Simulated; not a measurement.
A run. Input:

Input:
```yaml
crystal:
  lattice:
    - [0.0, 4.0293966805, 4.3778855857]
    - [2.3044763387, 0.0, 4.3778855857]
    - [2.3044763387, 4.0293966805, 0.0]
  atoms:
    - { symbol: Si, position: [0.6635263513, 0.3364736487, 0.6635263513] }
    - { symbol: Si, position: [0.3364736487, 0.6635263513, 0.3364736487] }
    - { symbol: Si, position: [0.5864736487, 0.9135263513, 0.5864736487] }
    - { symbol: Si, position: [0.9135263513, 0.5864736487, 0.9135263513] }
    - { symbol: Mo, position: [0.0, 0.0, 0.0] }
    - { symbol: Mo, position: [0.25, 0.25, 0.25] }
kpoints:
  mp_grid: { grid: [11, 11, 11] }
basis: { xc_grid: 2 }
hamiltonian:
  xc: pbe
  pseudopotentials: { paw: { folder: ./paw }, kind: paw }
scf:
  occupations: { method: gaussian, width: 0.05 }
relax:
  f_tol: 0.01
  max_steps: 60
  cell: { stress_tol: 0.015 }
output: { eigenvalues: true }
```

Output (shortened):

```
Pseudopotential: Si, paw, valence charge 4
Pseudopotential: Mo, paw, valence charge 14
Functional definition: PBE
Crystal: 6 atoms, lattice volume = 81.303 Å³
Basis set: ecut = 420 eV, 1613 PW (Γ), exchange–correlation on 80×72×64 points (8 copies of the dense FFT grid, shifted against one another)
Bands: 28, of which v1, the nominal top of the filled ones, is band 22 counted from 1 (21 counted from 0)
Symmetry: 8 space group operations
Space group: Fddd (ITA 70), of the structure as read, at distance tolerance 4.3e-5 Å
k-points: 216 of 1331
SCF 1 converged in 8 iterations: F = -12457.849291 eV  dr2 = 6.64e-10
relax step   1: F+E_penalty+E_count = -12457.84929055 eV  Δ(F+E_penalty+E_count) = +0.000e0 eV  max|allowed force component| = 1.039e-2 eV/Å  Δτ_max = 0.0000 Å  P = +0.020 GPa  Ω = 81.303 Å³  (8 SCF iters, dr2 threshold 1.00e-7 eV, accepted)
Crystal: 6 atoms, lattice volume = 81.318 Å³
SCF 2 converged in 6 iterations: F = -12457.849311 eV  dr2 = 1.03e-12
relax step   2: F+E_penalty+E_count = -12457.84931065 eV  Δ(F+E_penalty+E_count) = -2.010e-5 eV  max|allowed force component| = 4.683e-3 eV/Å  Δτ_max = 0.0006 Å  P = -0.012 GPa  Ω = 81.318 Å³  energy of the carried Pulay correction = -1.994e-6 eV  (6 SCF …
Crystal: 6 atoms, lattice volume = 81.305 Å³
SCF 3 converged in 6 iterations: F = -12457.849303 eV  dr2 = 5.38e-13
relax step   3: F+E_penalty+E_count = -12457.84930287 eV  Δ(F+E_penalty+E_count) = +7.777e-6 eV  max|allowed force component| = 6.817e-3 eV/Å  Δτ_max = 0.0011 Å  P = +0.022 GPa  Ω = 81.305 Å³  energy of the carried Pulay correction = -2.935e-7 eV  (6 SCF …
Crystal: 6 atoms, lattice volume = 81.315 Å³
SCF 4 converged in 6 iterations: F = -12457.849317 eV  dr2 = 5.16e-13
relax step   4: F+E_penalty+E_count = -12457.84931676 eV  Δ(F+E_penalty+E_count) = -6.114e-6 eV  max|allowed force component| = 1.295e-4 eV/Å  Δτ_max = 0.0005 Å  P = +0.001 GPa  Ω = 81.315 Å³  energy of the carried Pulay correction = -1.524e-6 eV  (6 SCF iters, accepted)
Crystal: 6 atoms, lattice volume = 81.315 Å³
SCF 5 converged in 8 iterations: F = -12457.849318 eV  dr2 = 1.39e-16
relax step   5: F+E_penalty+E_count = -12457.84931836 eV  Δ(F+E_penalty+E_count) = -1.599e-6 eV  max|allowed force component| = 1.297e-4 eV/Å  Δτ_max = 0.0000 Å  P = +0.001 GPa  Ω = 81.315 Å³  stress off target by 1.04e-2 GPa  SCF on the basis re-selected at …
SCF converged after 8 iterations
Stability not checked: this state was not tested for a lower state beside it, because too few of the mixer's solves of this state at the end of the SCF gave a …
Free energy (F): -12457.849318 eV
Harris-Foulkes:  -12457.849318 eV  (|F-HF|=1.82e-12)
Internal energy: -12457.848382 eV  (E = F + TS)
E sigma→0 (E₀):  -12457.848850 eV
Entropy (-TS):   -0.000936 eV (-0.156 meV/atom)
Fermi energy:    15.971122 eV
--- Per-component energies (eV) ---
  E_band       = -97.871017
  E_kinetic    = 1023.278693
  E_local      = -2269.946547  (includes V_loc(G=0)·N_el)
  E_nonlocal   = 385.498963
  E_hartree    = 865.226828
  E_xc         = -585.744259
  E_vxc        = -640.807579  (∫ρ·V_xc dr)
  E_paw        = -8470.337407  (= ΣΔE_a)
  E_vpaw       = -326.348438  (= ΣTr[D̂ρ^β])
  E_aug_tail   = 0.000234  (compensation charges beyond the density's cutoff)
  E_ewald      = -3405.824888
  E_smearing   = -0.000936  (= −TS)
  E_closure    = 0.000000  (closes the sum)
  Σ components = -12457.849318   (vs F -12457.849318, Δ=0.00e0)
--- Forces (eV/Å), atoms counted from 1 ---
  atom   1  Si     0.00000000     0.00012972     0.00000000
  atom   2  Si     0.00000000    -0.00012972     0.00000000
  atom   3  Si     0.00000000    -0.00012972     0.00000000
  atom   4  Si     0.00000000     0.00012972     0.00000000
  atom   5  Mo     0.00000000     0.00000000     0.00000000
  atom   6  Mo     0.00000000     0.00000000     0.00000000
  max |Σ_I F_I| component: 2.78e-17 eV/Å
--- Stress (GPa, compression-positive) ---
        0.004494       0.000000       0.000000
        0.000000       0.007640       0.000000
        0.000000       0.000000      -0.010423
  P = ⅓ Tr σ = 0.0006 GPa (0.006 kbar)
--- Band table (eV; the first three rows and the last of 216) ---
  k-point 0: bands = ["-44.8016", "-44.7643", "-19.1079", "-18.9976", "-18.9854", "-18.9779", "-18.9016", "-18.8197", "2.3705", "7.3378", "9.4227", "9.5169", "9.5848", "10.6526", "11.1179", "11.8314", "12.0391", "12.8030", "13.5571", "13.7129", "13.7834", …
  k-point 1: bands = ["-44.8010", "-44.7648", "-19.1065", "-18.9991", "-18.9920", "-18.9728", "-18.9007", "-18.8211", "2.4702", "7.3270", "8.8483", "9.2749", "9.8796", "11.0473", "11.2578", "11.9089", "12.1518", "12.8147", "13.3953", "13.5362", "13.7537", …
  k-point 2: bands = ["-44.7994", "-44.7664", "-19.1029", "-19.0058", "-19.0004", "-18.9654", "-18.8988", "-18.8246", "2.7636", "7.2656", "8.0833", "9.0353", "9.9777", "11.2216", "11.6879", "12.0550", "12.6242", "12.8213", "13.0699", "13.4393", "13.7070", …
  k-point 215: bands = ["-44.7833", "-44.7825", "-19.0348", "-19.0205", "-19.0107", "-18.9979", "-18.8700", "-18.8696", "4.3185", "4.3258", "8.9286", "9.4461", "10.2809", "11.1434", "11.2730", "11.6615", "12.6784", "12.8094", "13.7923", "13.8248", "14.6753", …
--- Relaxed structure (4 steps of the walk, 3 accepted, 1 SCFs on fresh bases) ---
  F+E_penalty+E_count = -12457.84931836 eV   max|allowed force component| = 1.297e-4 eV/Å   (the final SCF, on the basis selected at the relaxed cell)
  cell:  # Å, volume = 81.3148 Å³
    - [0.0, 4.0304550723036865, 4.377977150668086]
    - [2.3041575920305477, 0.0, 4.377977150668086]
    - [2.3041575920305477, 4.0304550723036865, 0.0]
  atoms:
    - { symbol: Si, position: [0.6633882864148007, 0.33661171358519926, 0.6633882864148006] }
    - { symbol: Si, position: [0.3366117135851994, 0.6633882864148006, 0.33661171358519937] }
    - { symbol: Si, position: [0.5866117135851991, 0.9133882864148006, 0.5866117135851995] }
    - { symbol: Si, position: [0.9133882864148006, 0.5866117135851991, 0.9133882864148007] }
    - { symbol: Mo, position: [0.0, 0.0, 0.0] }
    - { symbol: Mo, position: [0.25, 0.25, 0.25] }
```

Cost: around 100 core-seconds (rough) on shared cores.

The start of the workflow was typed in or built on a structure type; neither database checked (COD, Materials Project) lists it. It is not the phase usual at ambient conditions (space group No. 139). Symmetry was held in the PBE relaxation; whether a distortion lowers the energy is not shown. The run is not spin-polarised. Scalar-relativistic: spin–orbit coupling is off unless named, which matters more the heavier the elements.

Potentials: the earlier of the program's two PAW sets.

The program is a plane-wave DFT code.
